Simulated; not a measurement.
input.yaml

```yaml
crystal:
  lattice:
    - [3.2888890584, 0.0, 0.0]
    - [0.0, 3.2888890584, 0.0]
    - [0.0, 0.0, 4.5548634486]
  atoms:
    - { symbol: Hf, position: [0.0, 0.0, 0.0] }
    - { symbol: Mo, position: [0.5, 0.5, 0.5] }
    - { symbol: C, position: [0.0, 0.0, 0.5] }
    - { symbol: C, position: [0.5, 0.5, 0.0] }
basis:
  ecutwfc: 420
kpoints:
  mp_grid: { grid: [14, 14, 10] }
hamiltonian:
  xc: pbesol
scf:
  occupations: { method: gaussian, width: 0.1 }
output:
  forces: true
  stress: true
  eigenvalues: true
```

Run as
```bash
dft run input.yaml --threads 1 --pin off --max-ram 1331MiB --backend cpu --events-out ev --progress --plain --runs-dir out
```

Theory: DFT PBEsol, scalar-relativistic, plane waves, PAW.

From the run's log, abridged (final results; tables in files aren't shown):

```
SCF 1 converged in 7 iterations: F = -20990.167993 eV  dr2 = 7.82e-8
SCF converged after 7 iterations
Free energy (F): -20990.167993 eV
Harris-Foulkes:  -20990.167993 eV  (|F-HF|=8.87e-8)
Internal energy: -20990.155800 eV  (E = F + TS)
E sigma→0 (E₀):  -20990.161896 eV
Entropy (-TS):   -0.012193 eV (-3.048 meV/atom)
Fermi energy:    18.732034 eV
--- Per-component energies (eV) ---
  E_band       = -2.503223
  E_kinetic    = 1029.615709
  E_local      = -6395.547706  (includes V_loc(G=0)·N_el)
  E_nonlocal   = -1042.532798
  E_hartree    = 2875.771837
  E_xc         = -573.046110
  E_vxc        = -609.991337  (∫ρ·V_xc dr)
  E_paw        = -10139.302132  (= ΣΔE_a)
  E_vpaw       = 1264.425835  (= ΣTr[D̂ρ^β])
  E_aug_tail   = 0.000058  (compensation charges beyond the density's cutoff)
  E_ewald      = -6746.617250
  E_core_change = 1.502592  (= ΣΔE_core)
  E_smearing   = -0.012193  (= −TS)
--- Forces (eV/Å), atoms counted from 1 ---
  atom   1  Hf     0.00000000     0.00000000     0.00000000
  atom   2  Mo     0.00000000     0.00000000     0.00000000
  atom   3  C      0.00000000     0.00000000     0.00000000
  atom   4  C      0.00000000     0.00000000     0.00000000
--- Stress (GPa, compression-positive) ---
      -26.763438       0.000000       0.000000
        0.000000     -26.763438       0.000000
        0.000000       0.000000     -22.533210
  P = ⅓ Tr σ = -25.3534 GPa (-253.534 kbar)
--- Band table (eV; the first three rows and the last of 216) ---
  k-point 0: bands = ["-43.2365", "-42.9517", "-17.2510", "-17.2510", "-17.2471", "-11.7680", "-11.5479", "-11.5479", "5.6807", "7.0690", "7.0750", "7.0750", "7.0769", "7.1044", "7.1086", "7.1086", "7.4485", "15.0763", "15.1357", "17.4600", "17.4600", "17.5278", "17.5278", "18.2635", "18.5157", "18.9128", "18.9128", "18.9428", "19.1357"]
  k-point 1: bands = ["-43.2362", "-42.9520", "-17.2509", "-17.2509", "-17.2469", "-11.7710", "-11.5481", "-11.5481", "5.7611", "7.0585", "7.0751", "7.0751", "7.0768", "7.1044", "7.1088", "7.1088", "7.4857", "14.9299", "15.1134", "17.2976", "17.2976", "17.5006", "17.5006", "17.7852", "18.2734", "18.4309", "19.1304", "19.1304", "20.2041"]
  k-point 2: bands = ["-43.2355", "-42.9528", "-17.2506", "-17.2506", "-17.2464", "-11.7791", "-11.5485", "-11.5485", "5.9910", "7.0395", "7.0753", "7.0753", "7.0763", "7.1042", "7.1093", "7.1093", "7.5644", "14.4491", "15.2179", "16.5579", "17.0318", "17.0318", "17.3740", "17.3740", "18.2059", "18.2999", "19.6142", "19.6142", "21.1668"]
  k-point 215: bands = ["-43.2102", "-42.9277", "-17.4002", "-17.4002", "-17.2123", "-11.8499", "-11.8499", "-11.7274", "6.9866", "7.0743", "7.0796", "7.0796", "7.1060", "7.1091", "7.1091", "8.2201", "8.2679", "14.3199", "14.5865", "14.5865", "14.6767", "14.6767", "14.7193", "19.8195", "19.8195", "19.8526", "21.6077", "21.8441", "21.8441"]
```

The run converged.

Spin–orbit coupling is left out, which can shift energies with elements as heavy as these.

Time and hardware: the PBEsol single point behind this (4 atoms in its input) took 16 s on one thread (processor not recorded). The program was a development build.
